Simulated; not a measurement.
Formation energies at 0 K from DFT-PBE with PAW potentials, against the elements in the same set-up, with no fitted corrections:

| phase | ΔH_f (eV/atom) |
|---|---|
| Y3In5, Cmcm (Pearson symbol oS32) | -0.503 |
| YIn3, Cu3Au type | -0.433 |
| YIn, CsCl type | -0.508 |

Is Y2In, P6_3/mmc (Y on 2a, Y on 2d, In on 2c) stable against these phases and the elements? Estimate its formation energy too.

Its ΔH_f is -0.400 eV/atom. The lowest competing mixture is 0.67 YIn + 0.33 Y (fractions of atoms) at -0.339 eV/atom, so it lies 61 meV/atom below it and is stable within this set. The full set behind this holds at least three quarters of the ordered compounds of these elements in the selection from the Crystallography Open Database that was checked; others could change the result.

Spin orders computed, not proven ground states: Y2In, P6_3/mmc (Y on 2a, Y on 2d, In on 2c) ferromagnetic. Standing as an ambient phase not checked: Y2In, P6_3/mmc (Y on 2a, Y on 2d, In on 2c); Y3In5, Cmcm (Pearson symbol oS32); YIn3, Cu3Au type; YIn, CsCl type. All cells were relaxed under the symmetry of their starts (and spin orders); stability against distortions was not tested throughout. Rows with no word on spin ran without spin polarisation. Spin–orbit coupling is left out wherever it is not named.

Potentials: the earlier of the program's two PAW sets.

Formation energies count from the lowest solids of the elements computed at the same level, not from gases.
